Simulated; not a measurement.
Problem. Monolayer CoH2Si2 (H-capped MSi2 (111) trilayer-type, P-3m1 in the vacuum cell, 5 atoms) is relaxed with the unnamed program at the PBE level (PAW). What in-plane lattice and thickness result?

Solution. a = 3.968 Å; 3.97 Å between the outermost nuclei.

Electronic character: metallic. Work function: 4.46 eV. Magnetic order: ferromagnetic. Net moment: 0.13 μB per atom.

The layer was typed in or built on a layer type; whether it exists free-standing was not checked. The cell was relaxed with PBE under the symmetry of its start; its stability against distortions is not shown here. Magnetic state: ferromagnetic, chosen from 3 collinear starts compared on coarse meshes (ties went to the first, and starts can fall back to one state), not a proven ground state.

Potentials: the later of the program's two PAW sets.
